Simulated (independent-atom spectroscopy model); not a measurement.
Simulated survey. Each area is atoms × Dirac-Hartree-Slater cross section × dipole angular factor (unpolarised light) × TPP-2M mean free path, with flat transmission and tabulated elemental binding energies, so there are no chemical shifts. The TPP-2M gap parameter is set to 0, which shortens the paths if the solid is an insulator. At this photon energy non-dipole terms are ignored and TPP-2M is extrapolated. Listed are full shells bound by more than 14 eV, with kinetic energy above 150 eV and area above 1 % of the strongest (a doublet is listed only if both partners pass the cuts on binding and kinetic energy, and then whole if its stronger partner passes 1 %); Auger lines and the 2s levels of N, O and F are left out, and shallow levels are bands in real solids. Conditions: photon energy 2984.3 eV, 60° between source and analyser; density 4.02 g/cm³.

Problem. Every element of the compound shows at least one peak. Which elements are present, and in what ratio?

| binding energy (eV) | relative intensity |
| --- | --- |
| 32.6 | 3.4 |
| 58.7 | 3.6 |
| 99.2 | 3.2 |
| 99.8 | 1.6 |
| 149.7 | 11.8 |
| 453.8 | 17.5 |
| 460.2 | 9.1 |
| 560.9 | 22.4 |
| 1839.0 | 100.0 |

In this model the signal per atom, relative to the largest, is 0.447 for the peak at 560.9, 1.00 for the peak at 1839.0.

Solution. TiSi₂. Assignments: 32.6 Ti 3p, 58.7 Ti 3s, 99.2 Si 2p3/2, 99.8 Si 2p1/2, 149.7 Si 2s, 453.8 Ti 2p3/2, 460.2 Ti 2p1/2, 560.9 Ti 2s, 1839.0 Si 1s. Intensity over signal per atom gives Ti 22.4/0.447 ≈ 50, Si 100.0/1.00 ≈ 100, in the ratio 1 : 2.
